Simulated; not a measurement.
Input and command of a plane-wave DFT calculation:

```yaml
crystal:
  lattice:
    - [4.5130809432, 0.0, 0.0]
    - [0.0, 4.5130809432, 0.0]
    - [0.0, 0.0, 4.5130809432]
  atoms:
    - { symbol: Zr, position: [0.0, 0.5, 0.5] }
    - { symbol: Zr, position: [0.5, 0.0, 0.5] }
    - { symbol: Zr, position: [0.5, 0.5, 0.0] }
    - { symbol: Sb, position: [0.0, 0.0, 0.0] }
basis:
  ecutwfc: 500
kpoints:
  mp_grid: { grid: [4, 4, 4] }
hamiltonian:
  xc: r2scan
scf:
  occupations: { method: gaussian, width: 0.1 }
  lower_state_search: "off"
output:
  forces: true
  stress: true
  eigenvalues: true
relax:
  adjacent_minimum: "off"
  f_tol: 0.04
  max_steps: 70
  cell: { stress_tol: 0.4 }
```

```bash
dft run input.yaml --threads 1 --pin off --max-ram 2560MiB --backend cpu --events-out ev --progress --plain --runs-dir out
```

Processor: Arm Neoverse V2, 1 thread, on a host shared with other jobs.

Task: How long does it run, and how much memory does it take?

Result: About 33 s on 1 thread of Arm Neoverse V2 (shared host), peak memory 0.57 GiB. It solves 31 bands at 10 k points (the mesh reduced by the symmetry that the task leaves, which can be less than the crystal's) with about 2205 plane waves (on the last cell), in 31 SCF iterations over 5 ionic steps.
